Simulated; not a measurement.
Be2Sn (fluorite or antifluorite type), relaxed with PBE (plane waves, PAW): a = b = c = 5.8121 Å, α = β = γ = 90.00°.

```
Item                  Result
--------------------  ------
ΔH_f (eV/atom)          0.55
B₀ by P(V) fit (GPa)    72.8
```

Q: The same phase is relaxed and computed with r²SCAN in the same code. What are the cell and these values now?

A: a = b = c = 5.802 Å, α = β = γ = 90.00°.

- ΔH_f (eV/atom): 0.54
- B₀ by P(V) fit (GPa): 76.1

Constructed cells (a structure type filled with these elements, in neither database checked): Be2Sn, fluorite or antifluorite type. All cells were relaxed under the symmetry of their starts (and spin orders); stability against distortions was not tested throughout. Scalar-relativistic: spin–orbit coupling is off unless named, which matters more the heavier the elements.

Potentials: the earlier of the program's two PAW sets. The files were generated under PBE; for other functionals the program regenerates the frozen cores, and for LDA and PBEsol the local potential too.

The program is a plane-wave DFT code.

Formation energies count from the lowest solids of the elements computed at the same level, not from gases.
